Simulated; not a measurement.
# How far is this MgBeS₃ from the hull?

Level of theory: DFT PBE, scalar-relativistic, plane waves, PAW. All cells share a 420 eV cutoff and Γ-centred k meshes spaced about 0.3 Å⁻¹ or finer (0.25 for metals, 2π included). No spin polarisation.

Formation energies are uncorrected and refer to the elements' standard structures at the same level.

These are static total energies at zero pressure. The reference form of S is held partly by dispersion forces, which this level lacks.

The competitors are the elements and 8 reference phases of this chemical system (from databases or known types: BeS, MgBe, MgBe13, MgBe3, MgBeS2, MgS, MgS2, MgS3), relaxed at the same level; other known phases may be missing.

The candidate was reached from: a cell proposed by chemical analogy.

```
Mg Be S
1.0
     3.74591    0.00000    0.00000
    -1.87296    3.24406    0.00000
     0.00000    0.00000    7.45882
Mg Be S
1 1 3
Direct
  0.00000 0.00000 0.20897
  0.66667 0.33333 0.64499
  0.66667 0.33333 0.37918
  0.33333 0.66667 0.02011
  0.33333 0.66667 0.73675
```

**Question.** Is it stable, and against what?

**Answer.** Not stable. Its formation energy is -0.829 eV/atom. The lowest competing mixture at this composition is this:

```csv
phase,space group,source,share of atoms,ΔE_f (eV/atom)
S,-,element,0.2000,-0.0011
BeS,F-43m (No. 216),COD,0.4000,-1.070
MgS,Fm-3m (No. 225),textbook type,0.4000,-1.444
```

The lowest database cell of S (-0.0011) lies slightly below the reference, hence the non-zero entry.

The mixture lies at -1.006 eV/atom, and the candidate lies 177 meV/atom above it. The candidate matches no cell in the subsets of the Crystallography Open Database and the Materials Project at hand. It is metastable at best. Phonons aren't part of this comparison. It holds S–S pairs (shortest 2.11 Å).
